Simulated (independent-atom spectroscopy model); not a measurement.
## X-ray reflectivity of MgF₂ / CoSi₂ / La / Si

Simulated: specular X-ray reflectivity by Parratt recursion with Névot-Croce roughness and Henke factors; no beam divergence or background; θ is the grazing angle of incidence, not 2θ. Photon energy 8047.8 eV; layers from the top.

| layer | density (g/cm³) | thickness (nm) | roughness of its top (nm) |
| --- | --- | --- | --- |
| MgF₂ | 3 | 10.7 | 1 |
| CoSi₂ | 4.89 | 19 | 0.55 |
| La | 6.07 | 5.87 | 0.19 |
| Si | 2.33 | substrate | 0.95 |

(θ (°), log₁₀ R): (0.080, 0.00), (0.110, -0.01), (0.140, -0.01), (0.170, -0.01), (0.200, -0.02), (0.230, -0.03), (0.260, -0.06), (0.290, -0.19), (0.320, -0.99), (0.350, -1.75), (0.380, -2.51), (0.410, -1.33), (0.440, -1.42), (0.470, -2.26), (0.500, -2.11), (0.530, -1.82), (0.560, -2.11), (0.590, -3.13), (0.620, -3.35), (0.650, -3.10), (0.680, -3.86), (0.710, -3.59), (0.740, -3.24), (0.770, -3.52), (0.800, -3.59), (0.830, -3.15), (0.860, -3.10), (0.890, -3.44), (0.920, -4.21), (0.950, -3.80), (0.980, -3.58), (1.010, -3.77), (1.040, -4.22), (1.070, -4.38), (1.100, -4.48), (1.130, -5.37), (1.160, -4.77), (1.190, -4.15), (1.220, -4.04), (1.250, -4.24), (1.280, -4.76), (1.310, -5.15), (1.340, -4.87), (1.370, -4.82), (1.400, -5.00), (1.430, -5.28), (1.460, -5.48), (1.490, -5.48), (1.520, -5.44), (1.550, -5.55)

The reflectivity stays below one half from 0.32° on. Away from its ends the grid shows 9 minima deeper than 0.02 in log₁₀ R, and log₁₀ R is -5.6 at 1.55°.
